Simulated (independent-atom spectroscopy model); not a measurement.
# Ion backscattering of Ba₂NdDyTi₂Cu₂O₁₁

Material: Ba₂NdDyTi₂Cu₂O₁₁, density 6.637 g/cm³ (from a DFT-relaxed cell). Simulated ion backscattering from a thin film (Rutherford cross sections with L'Ecuyer screening, mean atomic weights, no energy loss or resonances); ideal resolution, and atoms about as light as the ion give no peak.

Conditions: 2 MeV ⁴He ions, scattering angle 170°.

| energy (keV) | assignment | relative intensity | kinematic factor | cross section (b/sr) |
| --- | --- | --- | --- | --- |
| 725 | O | 10.0 | 0.3625 | 0.0741 |
| 1434 | Ti | 15.4 | 0.7170 | 0.626 |
| 1557 | Cu | 26.8 | 0.7785 | 1.09 |
| 1781 | Ba | 100.0 | 0.8907 | 4.08 |
| 1791 | Nd | 57.3 | 0.8957 | 4.67 |
| 1814 | Dy | 69.3 | 0.9068 | 5.65 |

Question: How do the shares of the listed intensity compare with the atomic fractions?

Answer: Ba: 35.9 % of the intensity, 10.5 % of the atoms; Dy: 24.9 % of the intensity, 5.3 % of the atoms; Nd: 20.6 % of the intensity, 5.3 % of the atoms; Cu: 9.6 % of the intensity, 10.5 % of the atoms; Ti: 5.5 % of the intensity, 10.5 % of the atoms; O: 3.6 % of the intensity, 57.9 % of the atoms. The Rutherford cross section grows roughly as Z².
